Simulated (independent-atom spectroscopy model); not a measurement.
Data sheet for VBrO from an independent-atom model

Density 4.537 g/cm³ (from a cell in the Crystallography Open Database); formula mass 147 g/mol; mass fractions V 34.7 %, Br 54.4 %, O 10.9 %.

**Photoelectron survey.** Simulated without chemical shifts from Dirac-Slater cross sections, dipole angular factors and TPP-2M paths; analyser transmission is flat. The TPP-2M gap parameter is set to 0, which shortens the paths if the solid is an insulator. Listed are full shells bound by more than 14 eV, with kinetic energy above 150 eV and area above 1 % of the strongest (a doublet is listed only if both partners pass the cuts on binding and kinetic energy, and then whole if its stronger partner passes 1 %); Auger lines and the 2s levels of N, O and F are left out, and shallow levels are bands in real solids.

Conditions: photon energy 1486.7 eV, 60° between source and analyser.

```
binding energy (eV)  assignment  relative intensity
               27.0       Br 4s                 4.2
               37.2        V 3p                21.5
               66.3        V 3s                11.9
               69.0    Br 3d5/2                35.2
               70.0    Br 3d3/2                24.2
              182.0    Br 3p3/2                67.4
              189.0    Br 3p1/2                34.8
              257.0       Br 3s                30.8
              512.1     V 2p3/2               100.0
              519.8     V 2p1/2                51.3
              532.0        O 1s                47.7
              626.7        V 2s                54.7
```

**Core-loss edges.** Calculated core-loss signals from Born partial cross sections, each subshell integrated from its own tabulated edge; fine structure, white lines and giant resonances are missing. Listed are K, p, d and f edges from 35 to 3200 eV; where a pair is split by more than 0.35 of the window only the lower edge is given, and overlap of windows is ignored.

Conditions: 200 keV beam, collection semi-angle 10 mrad, window 100 eV.

```csv
edge (eV),assignment,relative intensity,cross section (b)
37,"V M2,3",56.9,57800
69,"Br M4,5",100.0,102000
182,"Br M2,3",7.2,7340
512,"V L2,3",4.7,4760
532,O K,1.3,1320
1550,Br L3,0.19,196
```

**X-ray optical constants.** Calculated from Henke scattering factors for independent atoms, n = 1 − δ + iβ; rough below about 100 eV and near edges. The attenuation length counts photoabsorption alone, and no critical angle is given where β exceeds 0.3 δ.

```
hν (eV)          δ          β  attenuation length (μm)  critical angle (°)
    277  5.958e-03  3.526e-03                    0.101                   –
    744  1.237e-03  4.997e-04                    0.265                   –
   1170  5.280e-04  1.079e-04                    0.781                1.86
   1390  3.575e-04  5.922e-05                     1.20                1.53
 1486.7  2.924e-04  4.682e-05                     1.42                1.39
 2984.3  9.403e-05  1.273e-05                     2.60               0.786
 6403.8  2.029e-05  1.628e-06                     9.46               0.365
  17800  2.676e-06  1.216e-07                     45.6               0.133
```

The total electron density is 1.23 per Å³.

**X-ray fluorescence.** Calculated with the Sherman equation for a thick sample under monochromatic light: primary fluorescence only, ideal detector. Only a fixed set of main lines is modelled (Kα, Kβ; from Sc Lℓ, Lη, Lα, Lβ1-4,6,15, Lγ1-3; from Gd Mα and Mβ, which are rough), and Siegbahn partners within 80 eV are merged at their weighted mean. Lines under 1 keV or 0.3 % are left out.

Conditions: 59.54 keV photons, incidence 45°, take-off 45° from the surface.

| energy (keV) | assignment | relative intensity | depth (μm) |
| --- | --- | --- | --- |
| 4.950 | V Kα1,2 | 1.5 | 7.1 |
| 11.908 | Br Kα1,2 | 100.0 | 35 |
| 13.290 | Br Kβ1,3 | 20.3 | 46 |
| 13.469 | Br Kβ2 | 1.6 | 48 |

The depth is the 1/e sampling depth of each line in this geometry.
